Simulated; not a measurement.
Input:

Input:
```yaml
crystal:
  lattice:
    - [3.94, 0.0, 0.0]
    - [0.0, 3.94, 0.0]
    - [0.0, 0.0, 3.74]
  atoms:
    - { symbol: Nb, position: [0.0, 0.0, 0.0], spin: 1.0 }
    - { symbol: N, position: [0.0, 0.0, 0.5], spin: 0.0 }
    - { symbol: F, position: [0.5, 0.0, 0.0], spin: 0.0 }
    - { symbol: F, position: [0.0, 0.5, 0.0], spin: 0.0 }
kpoints:
  mp_grid: { grid: [6, 6, 6] }
hamiltonian:
  xc: r2scan
  pseudopotentials: { paw: { folder: ./paw }, kind: paw }
magnetization: { spin_polarized: true }
scf:
  occupations: { method: gaussian, width: 0.05 }
relax:
  f_tol: 0.02
  max_steps: 150
  cell: {}
output: { eigenvalues: true, populations: true }
```

Output (shortened):

```
Pseudopotential: Nb, paw, valence charge 13
Pseudopotential: N, paw, valence charge 5
Pseudopotential: F, paw, valence charge 7
Functional definition: r2SCAN
Crystal: 4 atoms, lattice volume = 58.058 Å³
Basis set: ecut = 500 eV, 1461 PW (Γ), exchange–correlation on 120×120×120 points (64 copies of the dense FFT grid, shifted against one another)
Bands: 21, of which v1, the nominal top of the filled ones, is band 16 counted from 1 (15 counted from 0)
Symmetry: 16 space group operations
Space group: P4/mmm (ITA 123), of the structure as read, at distance tolerance 3.9e-5 Å
k-points: 40 of 216
Starting moments: Σ|m| = 1 μB on 1 of 4 sites
Mixer restart at iter 1: flushing history
spin=Collinear: Resta preconditioning applied to the charge; magnetization (m = ρ↑ − ρ↓) channel mixes plain (no charge-response kernel on spin).
Mixer restart at iter 6: flushing history
Mixer restart at iter 9: flushing history
SCF 1 converged in 20 iterations: F = -6570.082541 eV  dr2 = 2.12e-9
relax step   1: F+E_penalty+E_count = -6570.08254066 eV  Δ(F+E_penalty+E_count) = +0.000e0 eV  max|allowed force component| = 0.0 eV/Å  Δτ_max = 0.0000 Å  P = +18.538 GPa  Ω = 58.058 Å³  (20 SCF iters, dr2 threshold 1.00e-7 eV, accepted)
Crystal: 4 atoms, lattice volume = 63.563 Å³
Basis set: ecut = 500 eV, 1639 PW (Γ), exchange–correlation on 120×120×120 points (64 copies of the dense FFT grid, shifted against one another)
Starting moments: Σ|m| = 1 μB on 1 of 4 sites; this step starts from the density that it was given
spin=Collinear: Resta preconditioning applied to the charge; magnetization (m = ρ↑ − ρ↓) channel mixes plain (no charge-response kernel on spin).
WARN: the starting moments were not kept: the SCF closed with an absolute magnetisation of 8.0e-2 μB, where they sum to 1 μB in size (1 site) …
SCF 2 converged in 23 iterations: F = -6570.412646 eV  dr2 = 8.55e-11
relax step   2: F+E_penalty+E_count = -6570.41264639 eV  Δ(F+E_penalty+E_count) = -3.301e-1 eV  max|allowed force component| = 0.0 eV/Å  Δτ_max = 0.0000 Å  P = +2.466 GPa  Ω = 63.563 Å³  energy of the carried Pulay correction = -4.311e-3 eV  (23 SCF iters, …
Crystal: 4 atoms, lattice volume = 64.567 Å³
Basis set: ecut = 500 eV, 1655 PW (Γ), exchange–correlation on 120×120×120 points (64 copies of the dense FFT grid, shifted against one another)
the search or the solves at the SCF's close seem to have found levels that the self-consistency loop had missed (the run counts 3) …
the starting moments were not kept: the SCF closed with an absolute magnetisation of 7.8e-2 μB, where they sum to 1 μB in size (1 site) …
SCF 3 converged in 11 iterations: F = -6570.421654 eV  dr2 = 4.08e-10
relax step   3: F+E_penalty+E_count = -6570.42165372 eV  Δ(F+E_penalty+E_count) = -9.007e-3 eV  max|allowed force component| = 0.0 eV/Å  Δτ_max = 0.0000 Å  P = +0.324 GPa  Ω = 64.567 Å³  energy of the carried Pulay correction = -5.052e-3 eV  (11 SCF iters, …
Crystal: 4 atoms, lattice volume = 64.759 Å³
the starting moments were not kept: the SCF closed with an absolute magnetisation of 7.8e-2 μB, where they sum to 1 μB in size (1 site) …
SCF 4 converged in 9 iterations: F = -6570.421913 eV  dr2 = 1.77e-9
relax step   4: F+E_penalty+E_count = -6570.42191349 eV  Δ(F+E_penalty+E_count) = -2.598e-4 eV  max|allowed force component| = 0.0 eV/Å  Δτ_max = 0.0000 Å  P = +0.005 GPa  Ω = 64.759 Å³  energy of the carried Pulay correction = -5.198e-3 eV  (9 SCF iters, dr2 …
Crystal: 4 atoms, lattice volume = 64.767 Å³
the starting moments were not kept: the SCF closed with an absolute magnetisation of 7.8e-2 μB, where they sum to 1 μB in size (1 site) …
SCF 5 converged in 5 iterations: F = -6570.421909 eV  dr2 = 2.69e-9
relax step   5: F+E_penalty+E_count = -6570.42190918 eV  Δ(F+E_penalty+E_count) = +4.303e-6 eV  max|allowed force component| = 0.0 eV/Å  Δτ_max = 0.0000 Å  P = -0.001 GPa  Ω = 64.767 Å³  energy of the carried Pulay correction = -5.205e-3 eV  (5 SCF iters, dr2 …
Crystal: 4 atoms, lattice volume = 64.767 Å³
the search or the solves at the SCF's close seem to have found levels that the self-consistency loop had missed (the run counts 1) …
the starting moments were not kept: the SCF closed with an absolute magnetisation of 7.8e-2 μB, where they sum to 1 μB in size (1 site) …
SCF 6 converged in 11 iterations: F = -6570.425889 eV  dr2 = 2.28e-11
relax step   6: F+E_penalty+E_count = -6570.42588863 eV  Δ(F+E_penalty+E_count) = -3.979e-3 eV  max|allowed force component| = 0.0 eV/Å  Δτ_max = 0.0000 Å  P = -0.053 GPa  Ω = 64.767 Å³  stress off target by 5.49e-2 GPa  SCF on the basis re-selected at this …
Crystal: 4 atoms, lattice volume = 64.741 Å³
the starting moments were not kept: the SCF closed with an absolute magnetisation of 7.8e-2 μB, where they sum to 1 μB in size (1 site) …
SCF 7 converged in 7 iterations: F = -6570.425912 eV  dr2 = 6.41e-9
relax step   7: F+E_penalty+E_count = -6570.42591163 eV  Δ(F+E_penalty+E_count) = -2.300e-5 eV  max|allowed force component| = 0.0 eV/Å  Δτ_max = 0.0000 Å  P =  0.000 GPa  Ω = 64.741 Å³  energy of the carried Pulay correction = +1.863e-5 eV  (7 SCF iters, dr2 …
Crystal: 4 atoms, lattice volume = 64.741 Å³
the starting moments were not kept: the SCF closed with an absolute magnetisation of 7.8e-2 μB, where they sum to 1 μB in size (1 site) …
SCF 8 converged in 12 iterations: F = -6570.425887 eV  dr2 = 5.98e-12
relax step   8: F+E_penalty+E_count = -6570.42588659 eV  Δ(F+E_penalty+E_count) = +2.503e-5 eV  max|allowed force component| = 0.0 eV/Å  Δτ_max = 0.0000 Å  P =  0.000 GPa  Ω = 64.741 Å³  stress off target by 6.17e-4 GPa  SCF on the basis re-selected at this …
the relaxation's final electronic state is not compared with the one that a single-point calculation of its input finds at the relaxed geometry …
SCF converged after 12 iterations
Stability not checked (another_mixer)
Magnetization: 0.0557 μB (16.0279 up, 15.9721 down)
Absolute magnetization: 0.0787 μB (∫|ρ↑−ρ↓|, with the PAW one-centre terms)
Spin contamination: 0.0007 ħ² per cell (⟨S²⟩ above its minimum at these occupations)
Per-site moments (μB) at R_I (Å): [(-0.003930178534300051, 0.7961545740651612), (0.05604235679653884, 0.7961545740651612), (7.186720296043844e-5, 0.8446599183879782), (7.186720296036829e-5, 0.8446599183879782)]
Free energy (F): -6570.425887 eV
Harris-Foulkes:  -6570.425887 eV  (|F-HF|=2.73e-12)
Internal energy: -6570.424214 eV  (E = F + TS)
E sigma→0 (E₀):  -6570.425051 eV
Entropy (-TS):   -0.001672 eV (-0.418 meV/atom)
Fermi energy:    5.758815 eV
--- Per-component energies (eV) ---
  E_band       = -375.840206
  E_kinetic    = 893.390207
  E_local      = -3058.223002  (includes V_loc(G=0)·N_el)
  E_nonlocal   = 298.634093
  E_hartree    = 1135.942361
  E_xc         = -368.787010
  E_vxc        = -526.093709  (∫ρ·V_xc dr)
  E_paw        = -3642.159005  (= ΣΔE_a)
  E_vpaw       = -290.641567  (= ΣTr[D̂ρ^β])
  E_aug_tail   = 0.000659  (compensation charges beyond the density's cutoff)
  E_vtau       = 35.208425  (kinetic-family band-sum trace: ∫τ·v_τ [+ j·A + Jᵃ·Aᵃ] dr)
  E_ewald      = -1828.937738
  E_core_change = -0.284778  (= ΣΔE_core)
  E_smearing   = -0.001672  (= −TS)
  E_closure    = 0.000000  (closes the sum)
  Σ components = -6570.425887   (vs F -6570.425887, Δ=0.00e0)
--- Forces (eV/Å), atoms counted from 1 ---
  atom   1  Nb     0.00000000     0.00000000     0.00000000
  atom   2  N      0.00000000     0.00000000     0.00000000
  atom   3  F      0.00000000     0.00000000     0.00000000
  atom   4  F      0.00000000     0.00000000     0.00000000
  max |Σ_I F_I| component: 0.0 eV/Å
--- Stress (GPa, compression-positive) ---
       -0.000398       0.000000       0.000000
        0.000000      -0.000398       0.000000
        0.000000       0.000000       0.000617
  P = ⅓ Tr σ = -0.0001 GPa (-0.001 kbar)
--- Band table (eV; the first three rows and the last of 80) ---
  k-point 0 ↑: bands = ["-52.9109", "-28.4236", "-28.4236", "-27.8973", "-21.3041", "-21.2201", "-8.8167", "-1.7822", "-1.7822", "-0.9211", "-0.8524", "-0.8524", "-0.5676", "4.9483", "4.9483", "5.5607", "5.5863", "5.9164", "5.9164", "7.8380", "8.4398"]
  k-point 1 ↑: bands = ["-52.9102", "-28.4217", "-28.4217", "-27.9267", "-21.3014", "-21.2184", "-8.4153", "-1.7714", "-1.7714", "-0.9670", "-0.8487", "-0.8487", "-0.6056", "3.7038", "3.7038", "3.8335", "5.5781", "7.5620", "7.5620", "7.8519", "9.0517"]
  k-point 2 ↑: bands = ["-52.9089", "-28.4182", "-28.4182", "-27.9846", "-21.2962", "-21.2149", "-7.4321", "-1.7482", "-1.7482", "-1.0255", "-0.8410", "-0.8410", "-0.6806", "1.1968", "2.6607", "2.6607", "5.6132", "7.8789", "9.5637", "9.5637", "9.9774"]
  k-point 39 ↓: bands = ["-52.9090", "-28.7134", "-28.7134", "-28.0189", "-20.4524", "-20.4524", "-6.5140", "-4.0140", "-3.6518", "-2.4885", "-1.7354", "-1.7354", "-0.2508", "0.0990", "3.5005", "3.5005", "7.6616", "10.6573", "10.6573", "11.8196", "12.7770"]
--- Relaxed structure (6 steps of the walk, 6 accepted, 2 SCFs on fresh bases) ---
  F+E_penalty+E_count = -6570.42588659 eV   max|allowed force component| = 0.0 eV/Å   (the final SCF, on the basis selected at the relaxed cell)
  cell:  # Å, volume = 64.7410 Å³
    - [4.09532081642656, 0.0, 0.0]
    - [0.0, 4.09532081642656, 0.0]
    - [0.0, 0.0, 3.8601433894068427]
  atoms:
    - { symbol: Nb, position: [0.0, 0.0, 0.0] }
    - { symbol: N, position: [0.0, 0.0, 0.49999999999999994] }
    - { symbol: F, position: [0.5, 0.0, 0.0] }
    - { symbol: F, position: [0.0, 0.5, 0.0] }
--- Löwdin populations: 4 sites ---
  site symbol       q [e]    m [muB]
     0     Nb     11.3389    -0.0146
     1      N      5.6710     0.0703
     2      F      7.4222     0.0001
     3      F      7.4222     0.0001
  spilling = 0.004554 (of n_electrons = 32.000000)
```

Cost: about 100 core-seconds (a rough figure) on shared cores.

The start of the workflow was typed in or built on a structure type; neither database checked (COD, Materials Project) lists it. Whether it is the stable phase at ambient conditions was not checked. The cell was relaxed with r²SCAN under the symmetry of its start; its stability against distortions is not shown here. The workflow began with 1 μB on Nb and lost most of it: a weak moment of 0.06 μB per cell remains, mainly on N. The cell computed holds one magnetic atom, so no antiferromagnetic order was within reach. Scalar-relativistic: spin–orbit coupling is off unless named, which matters more the heavier the elements.

Potentials: the earlier of the program's two PAW sets. The files were generated under PBE; for other functionals the program regenerates the frozen cores, and for LDA and PBEsol the local potential too.

The program is a plane-wave DFT code.
